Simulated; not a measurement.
# SnSeS under compression: one row to predict

The structure comes from a proposed guess, relaxed at this level; another structure or a mixture of phases may lie lower.

Theory: DFT PBE, scalar-relativistic, plane waves, PAW. Plane waves to 420 eV, a 4×8×4 mesh through Γ for the 6-atom cell and 0.02 eV Gaussian smearing; no spin polarisation.

```
Sn Se S
1.0
     6.54944    0.00000    0.00000
     0.00000    3.79185    0.00000
    -0.06851    0.00000    6.98472
Sn Se S
2 2 2
Direct
  0.75357 0.25000 0.99985
  0.24643 0.75000 0.00015
  0.58540 0.75000 0.23162
  0.41460 0.25000 0.76838
  0.91502 0.75000 0.79191
  0.08498 0.25000 0.20809
```

The cell was set to several volumes, with shape and atoms relaxed at each where symmetry leaves them free. Pressure is positive in compression, and energies count from the lowest row.

| row | V (Å³/atom) | P (GPa) | ΔE (meV/atom) | gap on mesh (eV) |
| --- | --- | --- | --- | --- |
| 1 | 25.441 | 1.15 | 8.9 | 0.79 |
| 2 | 26.308 | 0.64 | 4.1 | 0.80 |
| 3 | 27.176 | ? | ? | ? |
| 4 | 28.043 | 0.13 | 0.4 | 0.84 |
| 5 | 28.910 | 0.02 | 0.0 | 0.86 |
| 6 | 29.778 | -0.03 | 0.0 | 0.88 |
| 7 | 30.645 | -0.05 | 0.3 | 0.90 |
| 8 | 31.801 | -0.06 | 0.8 | 0.91 |

Question: Find B = −V·ΔP/ΔV from rows 4 and 6 and from rows 1 and 2, and from the two its slope B′ and its value B0 at zero pressure.

Answer: Rows 4 and 6 give −(28.043 + 29.778)/2 × (-0.03 − (0.13))/(29.778 − 28.043) = 2.7 GPa at a mean pressure of 0.05 GPa. Rows 1 and 2 give −(25.441 + 26.308)/2 × (0.64 − (1.15))/(26.308 − 25.441) = 15.2 GPa at a mean pressure of 0.90 GPa. So B′ = (15.2 − 2.7)/(0.90 − (0.05)) = 14.71 and B0 = 2.7 − 14.71 × (0.05) = 2.0 GPa. A third-order Birch–Murnaghan fit to all the energies gives B0 = 2.7 GPa and B′ = 23.8.

Question: Estimate the pressure and energy of row 3.

Answer: From row 5, V0 = 28.910 × (1 + (0.02)/2.0) = 29.199 Å³/atom. Murnaghan's form P = (B0/B′)·[(V0/V)^B′ − 1] gives (2.0/14.71) × [(29.199/27.176)^14.71 − 1] = 0.25 GPa; the computed pressure is 0.32 GPa, so the estimate is off by -0.07 GPa. The work of compression from row 4, with the mean of the two pressures, gives ΔE = 0.4 + (0.25 + 0.13)/2 × (28.043 − 27.176)/160.2 × 1000 = 1.4 meV/atom (1 eV/Å³ = 160.2 GPa); the computed value is 1.6 meV/atom.

Question: Fit the gap against pressure through the other rows and estimate it at the computed pressure of row 3.

Answer: Over the 7 rows the mean pressure is 0.2571 GPa and the mean gap is 0.854 eV. The sums of products of deviations are S_xx = 1.294 and S_xy = -0.1168, so the slope is -0.1168/1.294 = -0.09026 (r = -0.89, rms misfit 0.02 eV). At 0.32 GPa the line gives 0.854 + (-0.09026) × (0.32 − 0.2571) = 0.85 eV. The computed value is 0.82 eV, so the line is off by +0.03 eV, about as much as the largest miss among the fitted rows (0.03 eV). The rows follow a line poorly: the gap bends, or the lowest transition changes along the series.

No dispersion correction is applied, so the spacing and binding between layers, chains or molecules are poorly described. Kohn–Sham gaps at this level usually fall short of measured ones. All volumes keep the k mesh of the relaxed cell. A later test with randomly moved atoms came back to the same energy, though modes that don't fit the test's cell weren't probed.

Wall time of the runs with 6 atoms in the input, where recorded: PBE cell relaxation (2 runs), 46 s to 6 min each; PBE fixed-volume relaxation (7 runs), 4 to 5.1 min each. They ran on one thread of Intel Xeon at 2.5 GHz (Skylake/Cascade Lake). Launch command: `dft run input.yaml --threads 1 --pin off --max-ram 2560MiB --backend cpu --events-out ev --progress --plain --runs-dir out`. This isn't a like-for-like benchmark. The hosts were shared with other jobs. The program was a development build.
